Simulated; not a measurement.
Input file for the program:

Input:
```yaml
crystal:
  lattice:
    - [2.2605066712, 1.3051041351, 10.8492507507]
    - [-2.2605066712, 1.3051041351, 10.8492507507]
    - [0.0, -2.6102082702, 10.8492507507]
  atoms:
    - { symbol: K, position: [0.0, 0.0, 0.0] }
    - { symbol: K, position: [0.7777875761, 0.7777875761, 0.7777875761] }
    - { symbol: K, position: [0.2222124239, 0.2222124239, 0.2222124239] }
kpoints:
  mp_grid: { grid: [11, 11, 11] }
basis: { xc_grid: 2 }
hamiltonian:
  xc: lda
  pseudopotentials: { paw: { folder: ./paw }, kind: paw }
scf:
  occupations: { method: gaussian, width: 0.1 }
relax:
  f_tol: 0.01
  max_steps: 60
  cell: { stress_tol: 0.004 }
output: { eigenvalues: true }
```

Output (shortened):

```
basis.fft_grid_basis auto: the FFT boxes are laid along the combinations [[1, 0, -1], [0, 1, -1], [0, 0, 1]] of the cell's own vectors, 4.521, 4.521 and 11.159 …
Pseudopotential: K, paw, valence charge 9
Functional definition: SPW92
Crystal: 3 atoms, lattice volume = 192.045 Å³
Basis set: ecut = 420 eV, 3757 PW (Γ), FFT grids on a1−a3, a2−a3, a3, exchange–correlation on 64×64×150 points (8 copies of the dense FFT grid, shifted against one another)
Bands: 18, of which v1, the nominal top of the filled ones, is band 14 counted from 1 (13 counted from 0)
Symmetry: 12 space group operations
Space group: R-3m (ITA 166), of the structure as read, at distance tolerance 5.8e-5 Å
k-points: 146 of 1331
SCF iter   1: F=—  HF=-4488.798968 eV  |F-HF|=—  |Δ(HF+E_count)|=         —  Δρ=5.30e-3  dr2=8.53e-2  ethr=3.10e-3  ⟨swp⟩=6.1  Hψ=14579  notcnv=0
preconditioner: auto → Kerker (q_TF=auto, 1.967 Å⁻¹)
SCF iter   2: F=—  HF=-4488.772820 eV  |F-HF|=—  |Δ(HF+E_count)|=   2.61e-2  Δρ=2.98e-3  dr2=3.34e-2  ethr=3.16e-4  ⟨swp⟩=1.7  Hψ=4056  notcnv=0  defer=3
SCF iter   3: F=—  HF=-4488.758048 eV  |F-HF|=—  |Δ(HF+E_count)|=   1.48e-2  Δρ=8.21e-4  dr2=3.19e-3  ethr=1.24e-4  ⟨swp⟩=2.6  Hψ=4439  notcnv=0  defer=3
SCF iter   4: F=—  HF=-4488.757450 eV  |F-HF|=—  |Δ(HF+E_count)|=   5.98e-4  Δρ=2.34e-4  dr2=1.20e-4  ethr=1.18e-5  ⟨swp⟩=2.0  Hψ=4142  notcnv=0  defer=3
SCF iter   5: F=—  HF=-4488.757507 eV  |F-HF|=—  |Δ(HF+E_count)|=   5.70e-5  Δρ=4.38e-5  dr2=5.60e-6  ethr=4.44e-7  ⟨swp⟩=1.9  Hψ=2855  notcnv=0  defer=3
SCF iter   6: F=—  HF=-4488.757553 eV  |F-HF|=—  |Δ(HF+E_count)|=   4.63e-5  Δρ=1.25e-5  dr2=5.18e-7  ethr=2.08e-8  ⟨swp⟩=1.9  Hψ=2876  notcnv=0  defer=4
SCF iter   7: F=-4488.757553 eV  HF=-4488.757553 eV  |F-HF|=1.61e-8  |Δ(HF+E_count)|=   2.24e-7  Δρ=3.52e-6  dr2=3.66e-8  ethr=3.70e-10  ⟨swp⟩=6.7  Hψ=11043  notcnv=0
SCF 1 converged in 7 iterations: F = -4488.757553 eV  dr2 = 3.66e-8
relax step   1: F+E_penalty+E_count = -4488.75755328 eV  Δ(F+E_penalty+E_count) = +0.000e0 eV  max|allowed force component| = 1.735e-4 eV/Å  Δτ_max = 0.0000 Å  P = +0.026 GPa  Ω = 192.045 Å³  (7 SCF iters, dr2 threshold 1.00e-7 eV, accepted)
Crystal: 3 atoms, lattice volume = 192.211 Å³
Basis set: ecut = 420 eV, 3769 PW (Γ), FFT grids on a1−a3, a2−a3, a3, exchange–correlation on 64×64×150 points (8 copies of the dense FFT grid, shifted against one another)
iter 1 solved again at ethr=1.01e-7 eV; its pass at ethr=3.10e-3 eV (dr2=2.72e-5 eV) is discarded
SCF iter   1: F=—  HF=-4488.757856 eV  |F-HF|=—  |Δ(HF+E_count)|=         —  Δρ=1.08e-5  dr2=2.20e-7  ethr=1.01e-7  ⟨swp⟩=2.1  Hψ=16071  notcnv=0
preconditioner: auto → Kerker (q_TF=auto, 1.967 Å⁻¹)
SCF iter   2: F=—  HF=-4488.757856 eV  |F-HF|=—  |Δ(HF+E_count)|=   1.06e-7  Δρ=6.86e-6  dr2=1.14e-7  ethr=8.14e-10  ⟨swp⟩=2.0  Hψ=4212  notcnv=0
SCF iter   3: F=-4488.757856 eV  HF=-4488.757856 eV  |F-HF|=2.76e-10  |Δ(HF+E_count)|=   4.57e-9  Δρ=2.79e-6  dr2=9.02e-9  ethr=1.46e-10  ⟨swp⟩=2.2  Hψ=10148  notcnv=0
SCF 2 converged in 3 iterations: F = -4488.757856 eV  dr2 = 9.02e-9
relax step   2: F+E_penalty+E_count = -4488.75785626 eV  Δ(F+E_penalty+E_count) = -3.030e-4 eV  max|allowed force component| = 1.360e-4 eV/Å  Δτ_max = 0.0000 Å  P = +0.022 GPa  Ω = 192.211 Å³  energy of the carried Pulay correction = -1.546e-6 eV  (3 SCF …
Crystal: 3 atoms, lattice volume = 193.586 Å³
Basis set: ecut = 420 eV, 3823 PW (Γ), FFT grids on a1−a3, a2−a3, a3, exchange–correlation on 64×64×150 points (8 copies of the dense FFT grid, shifted against one another)
iter 1 solved again at ethr=1.47e-7 eV; its pass at ethr=3.10e-3 eV (dr2=3.98e-5 eV) is discarded
SCF iter   1: F=—  HF=-4488.759369 eV  |F-HF|=—  |Δ(HF+E_count)|=         —  Δρ=1.02e-4  dr2=1.34e-5  ethr=1.47e-7  ⟨swp⟩=3.7  Hψ=20387  notcnv=0
preconditioner: auto → Kerker (q_TF=auto, 1.965 Å⁻¹)
SCF iter   2: F=—  HF=-4488.759413 eV  |F-HF|=—  |Δ(HF+E_count)|=   4.44e-5  Δρ=5.81e-5  dr2=5.81e-6  ethr=4.98e-8  ⟨swp⟩=1.0  Hψ=2628  notcnv=0
SCF iter   3: F=—  HF=-4488.759413 eV  |F-HF|=—  |Δ(HF+E_count)|=   3.70e-7  Δρ=1.04e-5  dr2=4.06e-7  ethr=2.15e-8  ⟨swp⟩=2.0  Hψ=4529  notcnv=0
SCF iter   4: F=-4488.759413 eV  HF=-4488.759413 eV  |F-HF|=6.28e-10  |Δ(HF+E_count)|=   5.62e-8  Δρ=3.13e-6  dr2=2.32e-8  ethr=1.20e-10  ⟨swp⟩=3.9  Hψ=12307  notcnv=0
SCF 3 converged in 4 iterations: F = -4488.759413 eV  dr2 = 2.32e-8
relax step   3: F+E_penalty+E_count = -4488.75941295 eV  Δ(F+E_penalty+E_count) = -1.557e-3 eV  max|allowed force component| = 9.181e-5 eV/Å  Δτ_max = 0.0000 Å  P = -0.013 GPa  Ω = 193.586 Å³  energy of the carried Pulay correction = -1.431e-5 eV  (4 SCF …
Crystal: 3 atoms, lattice volume = 193.329 Å³
iter 1 solved again at ethr=3.72e-8 eV; its pass at ethr=3.10e-3 eV (dr2=1.00e-5 eV) is discarded
SCF iter   1: F=—  HF=-4488.759390 eV  |F-HF|=—  |Δ(HF+E_count)|=         —  Δρ=1.09e-5  dr2=3.12e-7  ethr=3.72e-8  ⟨swp⟩=2.6  Hψ=16752  notcnv=0
preconditioner: auto → Kerker (q_TF=auto, 1.965 Å⁻¹)
SCF iter   2: F=—  HF=-4488.759433 eV  |F-HF|=—  |Δ(HF+E_count)|=   4.24e-5  Δρ=6.77e-6  dr2=1.38e-7  ethr=1.16e-9  ⟨swp⟩=1.8  Hψ=3611  notcnv=0
SCF iter   3: F=—  HF=-4488.759433 eV  |F-HF|=—  |Δ(HF+E_count)|=   5.05e-8  Δρ=1.48e-6  dr2=1.10e-8  ethr=5.10e-10  ⟨swp⟩=2.5  Hψ=4126  notcnv=0
SCF iter   4: F=—  HF=-4488.759433 eV  |F-HF|=—  |Δ(HF+E_count)|=   1.91e-9  Δρ=5.66e-7  dr2=1.17e-9  ethr=4.08e-11  ⟨swp⟩=2.0  Hψ=4094  notcnv=0
SCF iter   5: F=-4488.759433 eV  HF=-4488.759433 eV  |F-HF|=1.09e-11  |Δ(HF+E_count)|=  2.90e-10  Δρ=1.39e-7  dr2=5.92e-11  ethr=2.57e-12  ⟨swp⟩=3.8  Hψ=7477  notcnv=0
SCF 4 converged in 5 iterations: F = -4488.759433 eV  dr2 = 5.92e-11
relax step   4: F+E_penalty+E_count = -4488.75943272 eV  Δ(F+E_penalty+E_count) = -1.977e-5 eV  max|allowed force component| = 5.417e-5 eV/Å  Δτ_max = 0.0002 Å  P = -0.007 GPa  Ω = 193.329 Å³  energy of the carried Pulay correction = -1.196e-5 eV  (5 SCF …
Crystal: 3 atoms, lattice volume = 193.056 Å³
iter 1 solved again at ethr=3.65e-9 eV; its pass at ethr=3.10e-3 eV (dr2=9.85e-7 eV) is discarded
SCF iter   1: F=—  HF=-4488.759443 eV  |F-HF|=—  |Δ(HF+E_count)|=         —  Δρ=9.08e-6  dr2=2.64e-7  ethr=3.65e-9  ⟨swp⟩=3.9  Hψ=18065  notcnv=0
preconditioner: auto → Kerker (q_TF=auto, 1.966 Å⁻¹)
SCF iter   2: F=—  HF=-4488.759443 eV  |F-HF|=—  |Δ(HF+E_count)|=   6.41e-8  Δρ=5.99e-6  dr2=1.30e-7  ethr=9.79e-10  ⟨swp⟩=1.0  Hψ=2628  notcnv=0
SCF iter   3: F=—  HF=-4488.759443 eV  |F-HF|=—  |Δ(HF+E_count)|=   5.81e-8  Δρ=1.32e-6  dr2=5.08e-9  ethr=4.82e-10  ⟨swp⟩=2.3  Hψ=4183  notcnv=0
SCF iter   4: F=—  HF=-4488.759443 eV  |F-HF|=—  |Δ(HF+E_count)|=  9.46e-10  Δρ=3.54e-7  dr2=4.04e-10  ethr=1.88e-11  ⟨swp⟩=1.8  Hψ=3607  notcnv=0
SCF iter   5: F=-4488.759443 eV  HF=-4488.759443 eV  |F-HF|=1.82e-11  |Δ(HF+E_count)|=  1.69e-10  Δρ=9.43e-8  dr2=3.49e-11  ethr=1.00e-12  ⟨swp⟩=3.8  Hψ=7491  notcnv=0
SCF 5 converged in 5 iterations: F = -4488.759443 eV  dr2 = 3.49e-11
relax step   5: F+E_penalty+E_count = -4488.75944274 eV  Δ(F+E_penalty+E_count) = -1.002e-5 eV  max|allowed force component| = 1.880e-5 eV/Å  Δτ_max = 0.0001 Å  P = -0.001 GPa  Ω = 193.056 Å³  energy of the carried Pulay correction = -9.457e-6 eV  (5 SCF …
Crystal: 3 atoms, lattice volume = 193.056 Å³
Basis set: ecut = 420 eV, 3823 PW (Γ), FFT grids on a1−a3, a2−a3, a3, exchange–correlation on 60×60×160 points (8 copies of the dense FFT grid, shifted against one another)
iter 1 solved again at ethr=6.14e-9 eV; its pass at ethr=3.10e-3 eV (dr2=1.66e-6 eV) is discarded
SCF iter   1: F=—  HF=-4488.759464 eV  |F-HF|=—  |Δ(HF+E_count)|=         —  Δρ=9.63e-6  dr2=1.98e-8  ethr=6.14e-9  ⟨swp⟩=4.4  Hψ=24227  notcnv=0
preconditioner: auto → Kerker (q_TF=auto, 1.966 Å⁻¹)
SCF iter   2: F=—  HF=-4488.759464 eV  |F-HF|=—  |Δ(HF+E_count)|=   4.31e-8  Δρ=4.91e-6  dr2=5.04e-9  ethr=7.35e-11  ⟨swp⟩=1.5  Hψ=2881  notcnv=0
SCF iter   3: F=—  HF=-4488.759464 eV  |F-HF|=—  |Δ(HF+E_count)|=   1.38e-8  Δρ=1.17e-7  dr2=1.02e-11  ethr=1.87e-11  ⟨swp⟩=1.0  Hψ=2628  notcnv=0
SCF iter   4: F=—  HF=-4488.759464 eV  |F-HF|=—  |Δ(HF+E_count)|=    0.00e0  Δρ=2.95e-8  dr2=2.80e-12  ethr=3.77e-14 (applied; sched 1.00e-12)  ⟨swp⟩=2.1  Hψ=4655  notcnv=0
SCF iter   5: F=—  HF=-4488.759464 eV  |F-HF|=—  |Δ(HF+E_count)|=  9.09e-13  Δρ=1.14e-8  dr2=5.29e-13  ethr=1.04e-14 (applied; sched 1.00e-12)  ⟨swp⟩=1.0  Hψ=2630  notcnv=0
SCF iter   6: F=-4488.759464 eV  HF=-4488.759464 eV  |F-HF|=0.00e0  |Δ(HF+E_count)|=  9.09e-13  Δρ=2.77e-9  dr2=3.53e-14  ethr=1.00e-12  ⟨swp⟩=4.4  Hψ=8478  notcnv=0
SCF 6 converged in 6 iterations: F = -4488.759464 eV  dr2 = 3.53e-14
relax step   6: F+E_penalty+E_count = -4488.75946368 eV  Δ(F+E_penalty+E_count) = -2.095e-5 eV  max|allowed force component| = 2.398e-5 eV/Å  Δτ_max = 0.0000 Å  P = -0.001 GPa  Ω = 193.056 Å³  stress off target by 1.28e-3 GPa  SCF on the basis re-selected at …
basis re-selected at this cell: Δ(F+E_penalty+E_count) = -2.095e-5 eV, ΔP = +0.000 GPa vs the last step
the relaxation is at rest under the 12 symmetry operations that the run kept from its start: a minimum is not shown …
SCF converged after 6 iterations
Stability not checked: this state was not tested for a lower state beside it, because too few of the mixer's solves of this state at the end of the SCF gave a …
Free energy (F): -4488.759464 eV
Harris-Foulkes:  -4488.759464 eV  (|F-HF|=0.00e0)
Internal energy: -4488.747742 eV  (E = F + TS)
E sigma→0 (E₀):  -4488.753603 eV
Entropy (-TS):   -0.011722 eV (-3.907 meV/atom)
Fermi energy:    2.151925 eV
--- Per-component energies (eV) ---
  E_band       = -414.131000
  E_kinetic    = 757.582673
  E_local      = -2179.546015  (includes V_loc(G=0)·N_el)
  E_nonlocal   = 47.741629
  E_hartree    = 769.679199
  E_xc         = -394.918248
  E_vxc        = -485.858348  (∫ρ·V_xc dr)
  E_paw        = -2229.106039  (= ΣΔE_a)
  E_vpaw       = -93.409325  (= ΣTr[D̂ρ^β])
  E_aug_tail   = -0.000012  (compensation charges beyond the density's cutoff)
  E_ewald      = -1260.953428
  E_core_change = 0.772501  (= ΣΔE_core)
  E_smearing   = -0.011722  (= −TS)
  E_closure    =  0.000000  (closes the sum)
  Σ components = -4488.759464   (vs F -4488.759464, Δ=0.00e0)
  [band-id]    e_kinetic+e_local+e_nonlocal+2·e_hartree+e_vxc+e_vpaw+e_augmentation_tail = -414.131001   (vs E_band -414.131000, Δ=-1.23e-6)
--- Forces (eV/Å), atoms counted from 1 ---
  atom   1  K      0.00000000     0.00000000     0.00000000
  atom   2  K      0.00000000     0.00000000    -0.00002398
  atom   3  K      0.00000000     0.00000000     0.00002398
  max |Σ_I F_I| component: 2.89e-19 eV/Å
--- Stress (GPa, compression-positive) ---
       -0.001278       0.000000       0.000000
        0.000000      -0.001278       0.000000
        0.000000       0.000000       0.000786
  P = ⅓ Tr σ = -0.0006 GPa (-0.006 kbar)
--- Band table (eV; the first three rows and the last of 146) ---
  k-point 0: bands = ["-29.6559", "-29.6506", "-29.6504", "-13.3685", "-13.3685", "-13.2972", "-13.2972", "-13.2969", "-13.2969", "-13.2866", "-13.2863", "-13.2863", "-0.2308", "1.1231", "1.1233", "4.1439", "4.1481", "6.2093"]
  k-point 1: bands = ["-29.6554", "-29.6504", "-29.6499", "-13.3700", "-13.3646", "-13.3043", "-13.3017", "-13.2993", "-13.2985", "-13.2936", "-13.2876", "-13.2875", "-0.1318", "1.1363", "1.2871", "4.0946", "4.2738", "5.9130"]
  k-point 2: bands = ["-29.6539", "-29.6496", "-29.6489", "-13.3690", "-13.3616", "-13.3215", "-13.3149", "-13.3121", "-13.3046", "-13.3032", "-13.2907", "-13.2907", "0.1593", "1.3216", "1.6174", "4.1242", "4.4411", "5.2744"]
  k-point 145: bands = ["-29.6538", "-29.6535", "-29.6484", "-13.3922", "-13.3183", "-13.3159", "-13.3073", "-13.3027", "-13.2945", "-13.2937", "-13.2923", "-13.2903", "0.2009", "0.2432", "2.4700", "2.8068", "5.5028", "5.5915"]
--- Relaxed structure (5 steps of the walk, 5 accepted, 1 SCFs on fresh bases) ---
  F+E_penalty+E_count = -4488.75946368 eV   max|allowed force component| = 2.398e-5 eV/Å   (the final SCF, on the basis selected at the relaxed cell)
  cell:  # Å, volume = 193.0559 Å³
    - [2.242728085137236, 1.2948396636731176, 11.079986793135387]
    - [-2.242728085137236, 1.2948396636731176, 11.079986793135387]
    - [0.0, -2.5896793273462353, 11.079986793135387]
  atoms:
    - { symbol: K, position: [0.0, 0.0, 0.0] }
    - { symbol: K, position: [0.7777825508066456, 0.7777825508066456, 0.7777825508066456] }
    - { symbol: K, position: [0.22221744919335448, 0.22221744919335448, 0.22221744919335448] }
```

Cost: roughly 110 core-seconds on shared cores.

The workflow started from a Materials Project entry (that database holds measured and hypothetical structures alike); the Crystallography Open Database copy checked does not list it. It is not the phase usual at ambient conditions (space group No. 229). Symmetry was held in the LDA relaxation; its stability against distortions is not shown here.

Potentials: the earlier of the program's two PAW sets. The files were generated under PBE; for other functionals the program regenerates the frozen cores, and for LDA and PBEsol the local potential too.

The program is a plane-wave DFT code.
